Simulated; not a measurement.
AlIr:
```cif
data_Al4Ir4
_chemical_formula_sum 'Ir4 Al4'
_space_group_name_H-M_alt 'Fm-3m'
_space_group_IT_number 225
_space_group_name_Hall '-F 4 2 3'
_cell_length_a 5.05021
_cell_length_b 5.05021
_cell_length_c 5.05021
_cell_angle_alpha 90.000
_cell_angle_beta 90.000
_cell_angle_gamma 90.000
loop_
_atom_site_label
_atom_site_type_symbol
_atom_site_symmetry_multiplicity
_atom_site_Wyckoff_symbol
_atom_site_fract_x
_atom_site_fract_y
_atom_site_fract_z
_atom_site_occupancy
Ir1 Ir 4 a 0.00000 0.00000 0.00000 1
Al1 Al 4 b 0.50000 0.50000 0.50000 1
```
(The calculation used a cell of 2 atoms; values per cell refer to that cell.)

The unnamed program at the PBE level (PAW) gives no gap without spin–orbit coupling.

What happens when spin–orbit coupling is switched on?

A gap of about 0.12 eV opens (the smaller of those on the k-mesh and on the standard path; no search for the edges was made).

The start of the workflow was typed in or built on a structure type; neither database checked (COD, Materials Project) lists it. Its standing as an ambient phase is unchecked. The PBE relaxation kept the symmetry of its start; whether a distortion lowers the energy is not shown. The run is not spin-polarised.

Potentials: the later of the program's two PAW sets.
